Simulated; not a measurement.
A distorted cell of Mg2Sn (antifluorite type, space group Fm-3m):

```yaml
crystal:
  lattice:
    - [0.00000, 3.40806, 3.40806]
    - [3.40806, 0.00000, 3.40806]
    - [3.40806, 3.40806, 0.00000]
  atoms:
    - { symbol: Sn, position: [0.01761, 0.01761, 0.98239] }
    - { symbol: Mg, position: [0.25000, 0.25000, 0.25000] }
    - { symbol: Mg, position: [0.75000, 0.75000, 0.75000] }
```

These are PBE (plane waves to 420 eV, PAW, scalar-relativistic) values and carry that method's errors. k mesh 10×10×10 (Γ-centred), Fermi-Dirac smearing 0.05 eV. The energy includes the smearing's −TS. Compression counts positive. With partly filled bands, energies and forces of such displacements shift with the k mesh and the smearing. At this level the bands of Mg2Sn touch or barely overlap; measurements give the solid a gap. Mg2Sn was relaxed with its symmetry unable to fall.

Question: What forces act on the atoms (eV/Å, Cartesian)?

Answer: 
```json
[
 {"atom": "Sn1", "Fx": "0.000", "Fy": "0.000", "Fz": "-0.507"},
 {"atom": "Mg2", "Fx": "0.000", "Fy": "0.000", "Fz": "0.254"},
 {"atom": "Mg3", "Fx": "0.000", "Fy": "0.000", "Fz": "0.254"}
]
```

Question: In it atom 1 sits (0.000, 0.000, 0.120) Å away from its relaxed site. What is its energy relative to the relaxed cell?

Answer: 30 meV/cell.

(A displaced cell: forces are minus the slopes of the energy, force constants its curvatures, and phonons follow from these.)
